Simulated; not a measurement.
**E(q) of EuMg (Pm-3m)**

```xyz
2
Lattice="4.0413 0.0000 0.0000 0.0000 4.0413 0.0000 0.0000 0.0000 4.0413" Properties=species:S:1:pos:R:3 pbc="T T T"
Eu    2.0207    2.0207    2.0207
Mg    0.0000    0.0000    0.0000
```

The source of the geometry is a structure from the Materials Project; atoms and cell stay fixed.

Functional, mesh and filling: PBE, 8×8×8 k mesh, Fermi–Dirac smearing of 0.05 eV. PAW means the program on its default frozen-core files. Site moments are integrated in spheres about the atoms. Start moments (μB): Eu1 6.9.

Flat spirals without spin–orbit coupling: moments start in the xy plane and turn about z by q·R from cell to cell, and their directions inside a cell are free. q runs from Γ to R = (0.500, 0.500, 0.500) in reciprocal cell vectors. Energies count from each method's run at q = 0. Each q is a vector of the k mesh, and the mesh is shifted by q/2 where needed, so that both spin components are sampled on the same points as at q = 0. In the program a GGA is taken by the program's default for non-collinear spins.

```
fraction of Γ–R  q (1/Å)  ΔF PAW (meV/cell)  largest moment, PAW (μB)
          0.000    0.000                0.0                      6.90
          0.250    0.337               -1.5                      6.90
          0.500    0.673               -1.8                      6.89
          0.750    1.010               -2.4                      6.89
          1.000    1.346              +12.4                      6.86
```

The lowest point lies at 0.750 of the way, 2.4 meV/cell under q = 0, so a modulated state wins along this line.

Without U a semilocal functional puts the f levels too near the Fermi level, which can change moments and the order of magnetic states; site and cell moments are spin moments. Spin–orbit coupling is left out although heavy atoms are present. With open f shells a run can end in a state that isn't the lowest. 

Run times: 5 timed runs behind this (inputs of 2 atoms) took 29 to 65 s of wall time each (median 54 s), on 2 threads of Arm Neoverse V2. Launch command: `dft run input.yaml --threads 2 --pin off --max-ram 5120MiB --backend cpu --events-out ev --progress --plain --runs-dir out`. The hosts were shared, so the times are rough. The program was a development build.
